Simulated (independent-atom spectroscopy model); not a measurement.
Calculated for a thin film: kinematic factor at the mean atomic weight, Rutherford cross section in the laboratory frame with L'Ecuyer screening, area = atoms × cross section. Energy loss, isotope splitting and nuclear resonances are left out, resolution is ideal, and atoms about as light as the ion give no peak. Conditions: 2 MeV ⁴He ions, scattering angle 150°.

Problem. Which composition gives this spectrum?

| energy (keV) | relative intensity |
| --- | --- |
| 1550 | 18.6 |
| 1614 | 22.8 |
| 1821 | 100.0 |

In this model the signal per atom, relative to the largest, is 0.186 for the peak at 1550, 0.228 for the peak at 1614, 1.00 for the peak at 1821.

A. TbGa₄Ni
B. Tb₆GaNi₂
C. TbGaNi
D. Tb₃Ga₂Ni₆

Solution. C. Assignments: 1550 Ni, 1614 Ga, 1821 Tb. Intensity over signal per atom gives Ni 18.6/0.186 ≈ 100, Ga 22.8/0.228 ≈ 100, Tb 100.0/1.00 ≈ 100, in the ratio 1 : 1 : 1.
